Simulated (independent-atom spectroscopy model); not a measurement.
k-ratios are calculated against notional pure-element standards by Monte Carlo with 8000 tracks; absorption is included, secondary fluorescence is not, and H to Be give no line.

Problem. At 20 keV and take-off angle 52.5° a compound of density 2.885 g/cm³ gives the k-ratios Mg Kα 0.0660, Sc Kα 0.0798, Ti Kα 0.252, S Kα 0.493. It holds only these elements. What is its simplest formula?

Solution. The composition follows by iterating the matrix correction: Mg₂ScTi₃S₈, with mass fractions Mg 9.8 %, Sc 9.1 %, Ti 29.1 %, S 51.9 %. The matrix corrections, mass fraction over k-ratio, are Mg 1.49, Sc 1.14, Ti 1.15, S 1.05; the escaping fractions of the generated X-rays are Mg 0.52, Sc 0.88, Ti 0.89, S 0.83.

Run: 0.87 s of CPU time on 1 thread of Intel(R) Xeon(R) Processor @ 2.60GHz (shared host), peak memory 0.87 GiB. The time includes the standards where they had not yet been cached.
